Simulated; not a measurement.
## NaFeO2-type KAcS2

Computed with an electronic-structure code (plane waves, PAW, 600 eV cutoff): PBE, scalar-relativistic, no spin polarisation, Γ-centred 6×6×6 mesh, 0.05 eV Gaussian smearing. The datasets are the program's generated set soft_2.

```
CELL_PARAMETERS angstrom
2.21746 1.28025 7.41731
-2.21746 1.28025 7.41731
0.00000 -2.56051 7.41731
ATOMIC_POSITIONS crystal
K 0.50000 0.50000 0.50000
Ac 0.00000 0.00000 0.00000
S 0.26211 0.26211 0.26211
S 0.73789 0.73789 0.73789
```

This is a trial structure made by placing the elements on a prototype's sites, so it needn't be the stable form.

The cell above was scaled in volume, and shape and atoms were relaxed at each volume within its symmetry. Energies are counted from the cell above.

| V (Å³/atom) | ΔE (meV/atom) | P (GPa) | gap on the mesh (eV) |
| --- | --- | --- | --- |
| 29.85 | 10.9 | 2.1 | 2.81 |
| 30.32 | 5.6 | 1.5 | 2.83 |
| 30.95 | 1.3 | 0.7 | 2.87 |
| 31.59 | 0.0 | 0.0 | 2.89 |
| 32.22 | 1.2 | -0.6 | 2.92 |
| 32.85 | 4.8 | -1.2 | 2.94 |
| 33.80 | 13.9 | -1.9 | 2.97 |
| 34.74 | 27.0 | -2.5 | 3.00 |

(1) What do the points give for the equilibrium volume, the bulk modulus and its pressure derivative (third-order Birch–Murnaghan)?

Answer:

(1) V0 = 31.59 Å³/atom, B0 = 33 GPa, B0′ = 4.6.

B0·V0 = 32.7 GPa × 31.59 Å³ = 6.45 eV/atom sets the scale: near the minimum ΔE ≈ ½ B0 V0 x², with x = V/V0 − 1, and a pressure of 0.3 GPa squeezes the volume by about 1 %. At the ends of the curve: x = −5.5 % predicts 9.8 meV/atom and the run gives 10.9; x = +10.0 % predicts 32.2 meV/atom and the run gives 27.0. The lopsidedness is anharmonic: atoms resist being pushed together more than being pulled apart.

Semilocal functionals underestimate band gaps, commonly by a third or more. For elements this heavy, spin–orbit coupling would shift levels and gaps; it isn't included here.

Wall times with 4 atoms in the input, where recorded: PBE fixed-volume relaxation (7 runs), 25 to 33 s each; PBE single point, 47 s. They ran on 2 threads of AMD EPYC 7R43 (Zen 3). Launch command: `dft run input.yaml --threads 2 --pin off --max-ram 3072MiB --backend cpu --events-out ev --progress --plain --runs-dir out`. The times give a sense of scale, and aren't a controlled comparison. The hosts were shared with other jobs. The program was a development build.
